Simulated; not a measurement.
Level of theory: DFT PBE, scalar-relativistic, plane waves, PAW. All cells share a 420 eV cutoff and Γ-centred k meshes spaced about 0.3 Å⁻¹ or finer (0.25 for metals, 2π included). No spin polarisation.

A search for As3Se2 relaxed 22 candidates briefly (structure types from databases with the species swapped and cells proposed by chemical analogy, of up to 10 atoms) and refined the best few.

Energies over the elements count from the elements' standard structures at the same level, with no fitted energy shifts.

Problem. What did the search find?

Solution. Space group C2/m (No. 12), monoclinic, a = 11.307 Å, b = 3.553 Å, c = 18.564 Å, β = 97.1°. As on its first site is surrounded by 2 Se at 2.44 Å and 1 As at 2.50 Å; As on its second site is surrounded by 3 As at 2.50 Å; around As on its third site lie 2 Se at 2.45 Å and 1 As at 2.47 Å; Se on its first site has 2 As at 2.44 Å; Se on its second site is surrounded by 2 As at 2.45 Å. It came from a cell proposed by chemical analogy (C2/m). The next of the refined candidates lies 30 meV/atom higher. Its energy over the elements is −0.047 eV/atom, and it has a gap of 0.64 eV on the mesh. Its phonons weren't computed.

```
As Se
1.0
     5.65362   -1.77649    0.00000
     5.65362    1.77649    0.00000
    -2.30882    0.00000   18.41988
As Se
6 4
Direct
  0.59469 0.59469 0.87903
  0.78768 0.78768 0.96134
  0.40531 0.40531 0.12097
  0.21232 0.21232 0.03866
  0.89990 0.89990 0.46471
  0.10010 0.10010 0.53529
  0.14775 0.14775 0.79861
  0.85225 0.85225 0.20139
  0.45240 0.45240 0.38358
  0.54760 0.54760 0.61642
```

It is the lowest that this search found, not a proven ground state; larger cells weren't tried, and a mixture of other phases may lie lower. Weakly bound directions are ill-defined at this level, which has no dispersion term. Kohn–Sham gaps at this level usually fall short of measured ones. The reference forms of As and Se are held partly by dispersion forces, which this level lacks. The runs of the search kept here took about 380 CPU minutes on AMD EPYC (Zen 3), a shared host. Some candidate types were left out of the draw beforehand, so a known form may be missing.
